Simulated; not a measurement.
**VN, first-principles data**

VN:
```
VN
1.0
    4.07228     0.00000     0.00000
    0.00000     4.07228     0.00000
    0.00000     0.00000     4.07228
V N
4 4
Direct
  0.23198   0.23198   0.23198
  0.76802   0.76802   0.23198
  0.23198   0.76802   0.76802
  0.76802   0.23198   0.76802
  0.26028   0.26028   0.73972
  0.73972   0.73972   0.73972
  0.26028   0.73972   0.26028
  0.73972   0.26028   0.26028
```

Space group P-43m (No. 215); conventional cell a = b = c = 4.072 Å, α = β = γ = 90.00°.

Method: plane-wave PAW PBEsol. Geometry: relaxed at this level of theory. Other levels are named where they apply.

Cell and energy:

```json
{
 "volume_per_atom": "8.44 Å³",
 "density": "6.39 g/cm³",
 "Formation energy from the elements (no fitted shifts)": "-1.18 eV/atom"
}
```

Electronic structure:

```json
{
  "electronic_character": "metallic (no gap)",
  "Density of states at the Fermi level": "0.60 states/eV per atom (mean over ±0.08 eV)"
}
```

Magnetism:

```json
{
 "magnetic_order": "non-magnetic (starting moments vanished)"
}
```

Mechanics:

```json
{
 "Bulk modulus (Birch–Murnaghan fit)": "332 GPa",
 "Pressure derivative B′": "4.7",
 "Elastic constants (relaxed ions, GPa)": "C11 = 456, C12 = 273, C44 = 134",
 "mechanical_stability": "stable (all eigenvalues of C positive)",
 "hill_bulk_and_shear_moduli": "334 and 115 GPa",
 "Young's modulus": "309 GPa",
 "Poisson's ratio": "0.35",
 "debye_temperature_from_the_elastic_constants": "697 K"
}
```

Phonons:

```json
{
 "highest_zone_centre_frequency": "606 cm⁻¹",
 "zone_centre_stability": "no imaginary mode at Γ"
}
```

The start of the workflow was typed in or built on a structure type; neither database checked (COD, Materials Project) lists it. It is not the phase usual at ambient conditions (space group No. 225). Symmetry was held in the PBEsol relaxation. The workflow began spin-polarised and lost its moments. As this level gives no gap, shear constants depend on the k-mesh and smearing (Fermi–Dirac, 0.1 eV here). As this level gives no gap, phonon frequencies hold no LO–TO term and depend on the k-mesh and smearing (Fermi–Dirac, 0.1 eV here). On the denser mesh and wider smearing of the elastic run this cell carries a stress of 0.4 GPa. The references are the lowest solids computed at this level, not always the standard phases (solids in place of the gases).

Potentials: the earlier of the program's two PAW sets. The files were generated under PBE; for other functionals the program regenerates the frozen cores, and for LDA and PBEsol the local potential too.
